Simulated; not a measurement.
Ge:
```
Ge
1.0
    0.00000     2.84168     2.84168
    2.84168     0.00000     2.84168
    2.84168     2.84168     0.00000
Ge
2
Direct
  0.50000   0.50000   0.50000
  0.75000   0.75000   0.75000
```

Relaxed with HSE06. Special points in fractions of this cell's reciprocal vectors: Γ (0.000, 0.000, 0.000); X (0.500, 0.000, 0.500); U (0.625, 0.250, 0.625); K (0.375, 0.375, 0.750); L (0.500, 0.500, 0.500); W (0.500, 0.250, 0.750).

### Question
List the band energies nearest the valence-band maximum at these points for HSE06 in a plane-wave PAW code.

### Answer
In eV from the valence-band maximum; about four levels below and three above (degenerate sets whole), none deeper than 8.9 eV; points with the same levels are listed once.

```csv
k,below,above
Γ,0.00 0.00 0.00,0.73 3.20 3.20 3.20
X,-3.31 -3.31,1.28 1.28 10.67 10.67
U,-4.64 -2.83,1.72 4.82 8.20
L,-8.24 -1.50 -1.50,0.76 4.44 4.44
W,-4.17 -4.17,5.15 5.15 5.39 5.39
```

Space group Fd-3m (diamond). The HSE06 relaxation kept the symmetry of its start. The hybrid was solved on a coarse mesh, the path and, where they were found, the r²SCAN edge points; its band edges are the extreme levels among these. Spin–orbit coupling is left out wherever it is not named.

Potentials: the later of the program's two PAW sets.
